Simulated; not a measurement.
## AlH$_{3}$: computed property card

AlH$_{3}$:
```yaml
crystal:
  lattice:
    - [2.17197, 1.25399, 3.92429]
    - [-2.17197, 1.25399, 3.92429]
    - [0.00000, -2.50798, 3.92429]
  atoms:
    - { symbol: Al, position: [0.50000, 0.50000, 0.50000] }
    - { symbol: Al, position: [0.00000, 0.00000, 0.00000] }
    - { symbol: H, position: [0.40264, 0.75000, 0.09736] }
    - { symbol: H, position: [0.59736, 0.25000, 0.90264] }
    - { symbol: H, position: [0.09736, 0.40264, 0.75000] }
    - { symbol: H, position: [0.90264, 0.59736, 0.25000] }
    - { symbol: H, position: [0.75000, 0.09736, 0.40264] }
    - { symbol: H, position: [0.25000, 0.90264, 0.59736] }
```

Space group R-3c (No. 167); conventional cell a = b = 4.3439 Å, c = 11.7729 Å, α = β = 90.00°, γ = 120.00°.

Method: PBEsol (plane waves, PAW). Structure relaxed to zero pressure with the same functional. Other levels are named where they apply.

### Cell and energy

```
Item                                                           Result
-----------------------------------------------------  --------------
Volume per atom                                               8.02 Å³
Density                                                    1.55 g/cm³
Formation energy from the elements (no fitted shifts)  -0.025 eV/atom
```

### Electronic structure

```
Item                                                                                                                           Value
----------------------------------------  ------------------------------------------------------------------------------------------
Band gap                                                                                                          2.36 eV (indirect)
Valence-band maximum                      off the standard path, at k = (0.115, 0.276, 0.469) in fractions of the reciprocal vectors
Conduction-band minimum                                                                                                         at Γ
Smallest direct gap on the standard path                                                                                     2.51 eV
Electron effective mass                                                                       0.19, 0.47, 0.47 mₑ (principal values)
Hole effective mass                                                                            0.65, 0.77, 4.4 mₑ (principal values)
HSE06 gap on the PBEsol cell                                                                                                 3.66 eV
```

### Mechanics

```
Property                                                                                                       Value
--------------------------------------------  ----------------------------------------------------------------------
Bulk modulus (Birch–Murnaghan fit)                                                                          35.2 GPa
Pressure derivative B′                                                                                           5.7
Elastic constants (relaxed ions, GPa)         C11 = 86.5, C12 = -9.7, C13 = 19.2, C14 = -17.4, C33 = 123, C44 = 57.2
Mechanical stability                                                          stable (all eigenvalues of C positive)
Hill bulk and shear moduli                                                                         37.3 and 47.3 GPa
Young's modulus                                                                                             99.7 GPa
Poisson's ratio                                                                                                 0.05
Debye temperature from the elastic constants                                                                   894 K
```

### Dielectric response

```
Item                                                                          Value
--------------------------------------------------------  -------------------------
Electronic dielectric constant ε∞ (DFPT)                  4.96 (xx = yy), 5.17 (zz)
Static dielectric constant ε0 (ions relaxed, cell fixed)  11.6 (xx = yy), 14.4 (zz)
Born charges (a third of the trace)                             Al +2.67, H -0.89 e
```

### Phonons

```
Item                                                                       Value
--------------------------------------------------  ----------------------------
Highest zone-centre frequency (without LO–TO term)                     58.06 THz
Zone-centre stability                                     no imaginary mode at Γ
Dynamical stability on the path                     stable (no imaginary branch)
Zero-point energy                                                 165.9 meV/atom
Vibrational entropy at 300 K                              7.9 J/(K·mol of atoms)
```

The workflow started from a Materials Project entry (that database holds measured and hypothetical structures alike); the Crystallography Open Database files this formula in space group No. 167, but the cells were not matched. Its standing as an ambient phase is unchecked. The cell was relaxed with PBEsol under the symmetry of its start. The references are the lowest solids computed at this level, not always the standard phases (solids in place of the gases).

Potentials: the later of the program's two PAW sets.
